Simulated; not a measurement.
How far is this ZnSe7 from the hull?

Level of theory: DFT PBE, scalar-relativistic, plane waves, PAW. All cells share a 420 eV cutoff and Γ-centred k meshes spaced about 0.3 Å⁻¹ or finer (0.25 for metals, 2π included). No spin polarisation.

The zero of energy is the elements' standard structures at the same level; no fitted shifts are applied.

Temperature and zero-point effects are left out. No dispersion correction is applied, so the spacing and binding between layers, chains or molecules are poorly described (ZnSe7 P3m1). The reference form of Se is held partly by dispersion forces, which this level lacks.

The competitors are the elements and 2 reference phases of this chemical system (from databases or known types: ZnSe, ZnSe2), relaxed at the same level; other known phases may be missing.

The candidate was reached from: a cell proposed by chemical analogy.

```yaml
crystal:
  lattice:
    - [3.86683, 0.00000, 0.00000]
    - [-1.93342, 3.34877, 0.00000]
    - [0.00000, 0.00000, 15.87687]
  atoms:
    - { symbol: Zn, position: [0.00000, 0.00000, 0.14257] }
    - { symbol: Se, position: [0.00000, 0.00000, 0.97448] }
    - { symbol: Se, position: [0.33333, 0.66667, 0.19325] }
    - { symbol: Se, position: [0.33333, 0.66667, 0.87725] }
    - { symbol: Se, position: [0.00000, 0.00000, 0.49620] }
    - { symbol: Se, position: [0.33333, 0.66667, 0.59299] }
    - { symbol: Se, position: [0.66667, 0.33333, 0.40080] }
    - { symbol: Se, position: [0.66667, 0.33333, 0.78147] }
```

The lowest competing mixture at this composition:

```
phase      space group             source  share of atoms  ΔE_f (eV/atom)
   Se                -            element          0.7500           0.000
 ZnSe  F-43m (No. 216)  Materials Project          0.2500          -0.713
```

Task: What are the hull's energy here, the candidate's formation energy and its margin?

Result: The hull lies at -0.178 eV/atom, the weighted sum of the last column. The candidate has 0.012 eV/atom, which is 190 meV/atom above it. It is metastable at best. Phonons aren't part of this comparison.
